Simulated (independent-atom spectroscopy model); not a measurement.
## Simulated characterisation of SmCo₂P₂

Density 7.681 g/cm³ (from a DFT-relaxed cell); formula mass 330 g/mol; mass fractions Sm 45.5 %, Co 35.7 %, P 18.8 %.

**X-ray fluorescence.** Simulated primary fluorescence of a thick homogeneous sample (Sherman equation, xraylib cascade cross sections); no secondary enhancement or detector response. Only a fixed set of main lines is modelled (Kα, Kβ; from Sc Lℓ, Lη, Lα, Lβ1-4,6,15, Lγ1-3; from Gd Mα and Mβ, which are rough), and Siegbahn partners within 80 eV are merged at their weighted mean. Lines under 1 keV or 0.3 % are left out.

Conditions: 12 keV photons, incidence 30°, take-off 60° from the surface.

```
energy (keV)  assignment  relative intensity  depth (μm)
       2.010     P Kα1,2                0.38        0.49
       4.993       Sm Lℓ                 1.1         2.4
       5.589       Sm Lη                0.49         2.9
       5.633    Sm Lα1,2                32.8         2.9
       6.196      Sm Lβ4                 3.0         3.2
       6.206      Sm Lβ1                21.4         3.2
       6.317      Sm Lβ3                 4.4         3.3
       6.370      Sm Lβ6                0.36         3.3
       6.587   Sm Lβ2,15                 6.5         3.5
       6.925    Co Kα1,2               100.0         2.6
       7.183      Sm Lγ1                 3.2         2.8
       7.482    Sm Lγ2,3                 1.4         2.6
       7.649    Co Kβ1,3                13.5         2.6
```

The depth is the 1/e sampling depth of each line in this geometry.

**Photoelectron survey.** Simulated survey. Each area is atoms × Dirac-Hartree-Slater cross section × dipole angular factor (unpolarised light) × TPP-2M mean free path, with flat transmission and tabulated elemental binding energies, so there are no chemical shifts. The TPP-2M gap parameter is set to 0, which shortens the paths if the solid is an insulator. The tabulated P 2p energy lies about 5 eV above that of elemental phosphorus, near the values of phosphates. At this photon energy non-dipole terms are ignored and TPP-2M is extrapolated. Listed are full shells bound by more than 14 eV, with kinetic energy above 150 eV and area above 1 % of the strongest (a doublet is listed only if both partners pass the cuts on binding and kinetic energy, and then whole if its stronger partner passes 1 %); Auger lines and the 2s levels of N, O and F are left out, and shallow levels are bands in real solids.

Conditions: photon energy 5414.7 eV, 54.7° between source and analyser.

```
binding energy (eV)  assignment  relative intensity
               21.3       Sm 5p                 5.3
               37.4       Sm 5s                 2.3
               58.9    Co 3p3/2                 6.0
               59.9    Co 3p1/2                 3.2
              101.0       Co 3s                 9.9
              129.0       Sm 4d                24.6
              135.3     P 2p3/2                 1.8
              136.2     P 2p1/2                0.91
              189.3        P 2s                 9.1
              247.4    Sm 4p3/2                24.2
              265.6    Sm 4p1/2                13.5
              347.2       Sm 4s                12.8
              778.1    Co 2p3/2                42.8
              793.2    Co 2p1/2                22.8
              925.1       Co 2s                59.4
             1083.4    Sm 3d5/2                68.1
             1110.9    Sm 3d3/2                49.2
             1419.8    Sm 3p3/2                92.7
             1541.0    Sm 3p1/2                49.5
             1723.0       Sm 3s                39.7
             2145.5        P 1s               100.0
```

**Electron mean free paths.** Calculated: TPP-2M for λ, Dirac partial waves of free atoms for elastic scattering, and the effective attenuation length L = λ(1 − 0.738 ω), ω being the single-scattering albedo. The TPP-2M gap parameter is set to 0, which shortens the paths if the solid is an insulator. Both formulas are extrapolated above 2 keV.

TPP-2M valence count per formula unit: 37; free-electron plasmon energy 26.7 eV.

```
energy (eV)  inelastic λ (nm)  elastic (nm)  transport (nm)  albedo  attenuation length (nm)
        300             0.740         0.385            1.30   0.363                    0.541
       1000              1.68         0.741            4.53   0.271                     1.35
       1200              1.93         0.825            5.71   0.253                     1.57
       1400              2.17         0.903            6.95   0.238                     1.79
       1960              2.82          1.11            10.8   0.207                     2.39
       4330              5.35          1.84            33.6   0.137                     4.81
       8000              8.92          2.80            85.3   0.095                     8.29
      10000              10.8          3.27             120   0.082                     10.1
```

**Electron-excited X-ray lines.** Calculated thin-foil intensities (RBEB ionisation, xraylib yields and rates) for an ideal detector. Only a fixed set of main lines is modelled (Kα, Kβ; from Sc Lℓ, Lη, Lα, Lβ1-4,6,15, Lγ1-3; from Gd Mα and Mβ, which are rough), and Siegbahn partners within 80 eV are merged at their weighted mean. Lines under 0.5 % are left out.

Conditions: 100 keV beam, spectrum up to 20 keV.

```
energy (keV)  assignment  relative intensity
       0.678       Co Lℓ                 8.3
       0.693       Co Lη                 2.2
       0.776    Co Lα1,2                94.4
       0.791      Co Lβ1                27.0
       0.866    Co Lβ3,4                 5.2
       2.010     P Kα1,2                98.9
       2.136     P Kβ1,3                 4.4
       4.993       Sm Lℓ                 2.0
       5.589       Sm Lη                0.55
       5.633    Sm Lα1,2                48.2
       6.196      Sm Lβ4                 3.2
       6.206      Sm Lβ1                21.1
       6.317      Sm Lβ3                 4.6
       6.587   Sm Lβ2,15                 8.0
       6.925    Co Kα1,2               100.0
       7.183      Sm Lγ1                 3.6
       7.482    Sm Lγ2,3                 1.9
       7.649    Co Kβ1,3                13.5
```
